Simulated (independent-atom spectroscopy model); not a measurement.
Calculated: angle-resolved photoelectron peak ratio of a uniform film on a substrate, with effective attenuation lengths from TPP-2M inelastic mean free paths (nominal band gaps) corrected for elastic scattering by the single-scattering albedo, Dirac-Hartree-Slater cross sections, magic-angle geometry in the dipole approximation. Angles are from the surface normal. Film NbN (8 g/cm³) on GaAs (5.32 g/cm³), photon energy 1486.7 eV, peaks Nb 3p3/2 (film) and Ga 2p3/2 (substrate).

Attenuation lengths: 1.49 nm for the film peak in the film, 0.621 nm for the substrate peak in the film and 0.826 nm in the substrate.

Q: The model is R = R∞·[1 − exp(−d/(L_f cos θ))]/exp(−d/(L_s cos θ)), with L_f and L_s the lengths of the film and substrate peaks in the film, and R∞ = 0.9572 the ratio of the two bulk signals. How thick is the film?

```
emission angle (°)  film/substrate ratio
                 0                  2.34
                10                  2.43
                20                  2.71
                30                  3.32
                40                  4.57
                45                  5.72
                50                  7.60
                55                  10.9
```

A: d = 1.0 nm. At normal emission 1 − exp(−d/L_f) = 0.490 and exp(−d/L_s) = 0.200, which gives R ≈ 2.34.
